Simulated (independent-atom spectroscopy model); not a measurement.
Model calculation of the angle-resolved photoelectron peak ratio of a uniform film on a substrate, with effective attenuation lengths from TPP-2M inelastic mean free paths (nominal band gaps) corrected for elastic scattering by the single-scattering albedo, Dirac-Hartree-Slater cross sections, magic-angle geometry in the dipole approximation. Angles are from the surface normal. Film BaTiO₃ (5.69 g/cm³) on Si (2.33 g/cm³), photon energy 9251.7 eV, peaks Ba 2p3/2 (film) and Si 1s (substrate).

Attenuation lengths: 5.34 nm for the film peak in the film, 9.18 nm for the substrate peak in the film and 12.1 nm in the substrate.

Q: The model is R = R∞·[1 − exp(−d/(L_f cos θ))]/exp(−d/(L_s cos θ)), with L_f and L_s the lengths of the film and substrate peaks in the film, and R∞ = 1.387 the ratio of the two bulk signals. How thick is the film?

| emission angle (°) | film/substrate ratio |
| --- | --- |
| 0 | 1.23 |
| 10 | 1.25 |
| 20 | 1.31 |
| 30 | 1.44 |
| 40 | 1.66 |
| 45 | 1.83 |
| 50 | 2.05 |
| 55 | 2.37 |

A: d = 4.3 nm. At normal emission 1 − exp(−d/L_f) = 0.553 and exp(−d/L_s) = 0.626, which gives R ≈ 1.23.
